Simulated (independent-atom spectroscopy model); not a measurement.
Simulated survey. Each area is atoms × Dirac-Hartree-Slater cross section × dipole angular factor (unpolarised light) × TPP-2M mean free path, with flat transmission and tabulated elemental binding energies, so there are no chemical shifts. The TPP-2M gap parameter is set to 0, which shortens the paths if the solid is an insulator. At this photon energy non-dipole terms are ignored and TPP-2M is extrapolated. Listed are full shells bound by more than 14 eV, with kinetic energy above 150 eV and area above 1 % of the strongest (a doublet is listed only if both partners pass the cuts on binding and kinetic energy, and then whole if its stronger partner passes 1 %); Auger lines and the 2s levels of N, O and F are left out, and shallow levels are bands in real solids. Conditions: photon energy 5414.7 eV, 90° between source and analyser; density 8.185 g/cm³.

Task: Every element of the compound shows at least one peak. Which elements are present, and in what ratio?

| binding energy (eV) | relative intensity |
| --- | --- |
| 75.1 | 10.0 |
| 77.3 | 5.4 |
| 89.9 | 1.4 |
| 92.6 | 0.99 |
| 122.5 | 17.2 |
| 178.6 | 3.3 |
| 192.0 | 1.8 |
| 253.5 | 2.1 |
| 780.5 | 7.0 |
| 795.7 | 5.1 |
| 932.7 | 72.5 |
| 952.3 | 38.7 |
| 1063.0 | 14.2 |
| 1096.7 | 100.0 |
| 1137.0 | 7.7 |
| 1293.0 | 7.5 |

In this model the signal per atom, relative to the largest, is 0.543 for the peak at 1096.7, 1.00 for the peak at 1063.0.

Result: BaCu₁₃. Assignments: 75.1 Cu 3p3/2, 77.3 Cu 3p1/2, 89.9 Ba 4d5/2, 92.6 Ba 4d3/2, 122.5 Cu 3s, 178.6 Ba 4p3/2, 192.0 Ba 4p1/2, 253.5 Ba 4s, 780.5 Ba 3d5/2, 795.7 Ba 3d3/2, 932.7 Cu 2p3/2, 952.3 Cu 2p1/2, 1063.0 Ba 3p3/2, 1096.7 Cu 2s, 1137.0 Ba 3p1/2, 1293.0 Ba 3s. Intensity over signal per atom gives Cu 100.0/0.543 ≈ 180, Ba 14.2/1.00 ≈ 14, in the ratio 13 : 1.
